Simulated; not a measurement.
# Nb: computed property card

Nb:
```
Nb
1.0
    4.83287     0.00000     0.00000
   -2.41644     4.18539     0.00000
    0.00000     0.00000     2.64634
Nb
3
Direct
  0.00000   0.00000   0.00000
  0.66667   0.33333   0.50000
  0.33333   0.66667   0.50000
```

Space group P6/mmm (No. 191); conventional cell a = 4.833 Å, b = 4.833 Å, c = 2.646 Å, α = 90.00°, β = 90.00°, γ = 120.00°.

Method: the unnamed program at the PBEsol level (PAW). Geometry: relaxed at this level of theory. Other levels are named where they apply.

### Cell and energy

| Quantity | Result |
|---|---|
| Volume per atom | 17.84 Å³ |
| Density | 8.65 g/cm³ |

### Electronic structure

| Item | Result |
|---|---|
| Electronic character | metallic (no gap) |
| Density of states at the Fermi level | 0.90 states/eV per atom (mean over ±0.08 eV) |
| Gap with spin–orbit coupling | none (metallic) |

### Mechanics

| Property | Result |
|---|---|
| Bulk modulus (Birch–Murnaghan fit) | 175 GPa |
| Pressure derivative B′ | 3.8 |
| Elastic constants (relaxed ions, GPa) | C11 = 265, C12 = 148, C13 = 95.7, C33 = 378, C44 = -2.4 |
| Mechanical stability | unstable (C has a negative eigenvalue) |

### Phonons

| Item | Result |
|---|---|
| Highest zone-centre frequency | 198 cm⁻¹ |
| Zone-centre stability | unstable, softest mode 172i cm⁻¹ |

The start of the workflow was typed in or built on a structure type; neither database checked (COD, Materials Project) lists it. It is not the phase usual at ambient conditions (space group No. 229). The PBEsol relaxation kept the symmetry of its start. No spin polarisation was allowed. As this level gives no gap, shear constants depend on the k-mesh and smearing (Fermi–Dirac, 0.1 eV here). As this level gives no gap, phonon frequencies hold no LO–TO term and depend on the k-mesh and smearing (Fermi–Dirac, 0.1 eV here). Axis ratios of metals converge slowly with the k-mesh, so a and c are less sure than the volume. On the denser mesh and wider smearing of the elastic run this cell carries a stress of 0.4 GPa. Scalar-relativistic: spin–orbit coupling is off unless named, which matters more the heavier the elements.

Potentials: the earlier of the program's two PAW sets. The files were generated under PBE; for other functionals the program regenerates the frozen cores, and for LDA and PBEsol the local potential too.
